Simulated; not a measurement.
Relaxed hypothetical SiO2 (CdI2 type):

```yaml
crystal:
  lattice:
    - [5.39681, 0.00000, 0.00000]
    - [-1.34920, 2.33689, 0.00000]
    - [0.00000, 0.00000, 5.56726]
  atoms:
    - { symbol: Si, position: [0.00000, 0.00000, 0.00000] }
    - { symbol: Si, position: [0.50000, 0.00000, 0.00000] }
    - { symbol: O, position: [0.33333, 0.33333, 0.16449] }
    - { symbol: O, position: [0.83333, 0.33333, 0.16449] }
    - { symbol: O, position: [0.16667, 0.66667, 0.83551] }
    - { symbol: O, position: [0.66667, 0.66667, 0.83551] }
```

A phonon eigenvector at M = (0.5, 0.0, 0.0) is frozen into this cell: atom i moves by Q times the vector below, so Q is the largest atomic displacement, in Å. The cell is held. (q is in reciprocal vectors of the primitive cell; the cell shown is doubled to hold the pattern.)

```csv
atom,x,y,z
O3,-0.796,-0.459,0.395
O4,0.796,0.459,-0.395
O5,-0.796,-0.459,0.395
O6,0.796,0.459,-0.395
```

Atoms not listed stay in place.

The numbers are results of PBE (plane waves to 420 eV, PAW, scalar-relativistic), not measurements. k mesh 7×14×6 (Γ-centred), Fermi-Dirac smearing 0.05 eV. E stands for the smeared free energy. SiO2 was placed on the CdI2 prototype; in this space group it isn't among the measured cells at hand, so it is a hypothetical phase, unless it forms under other conditions; the measured ambient cells at hand have space group No. 92 or 136 or 152 or 180. SiO2 was relaxed with its symmetry unable to fall. The zero of ΔE is the undisplaced structure.

| Q (Å) | ΔE (meV/cell) |
|---|---|
| -0.1000 | 638 |
| -0.0833 | 443 |
| -0.0667 | 283 |
| -0.0500 | withheld |
| -0.0333 | 71 |
| -0.0167 | 18 |
| 0.0000 | 0 |
| 0.0167 | 18 |
| 0.0333 | 71 |
| 0.0500 | withheld |
| 0.0667 | 283 |
| 0.0833 | 443 |
| 0.1000 | 638 |

Question: Fit an even polynomial form (powers 2, 4) to the given rows and predict ΔE at Q = -0.0500.

Answer: Least squares on the 11 given rows: ΔE = (63690)·Q² + (12490)·Q⁴, in meV/cell with Q in Å; root-mean-square residual 0.4 meV/cell. At -0.0500 the fit gives 159 meV/cell; the calculation gives 159 meV/cell, the same to the digits shown. The quadratic term alone would give 159 meV/cell.

(For displaced atoms, the force is minus the slope of the energy, and its curvature is a force constant, which sets phonon frequencies.)
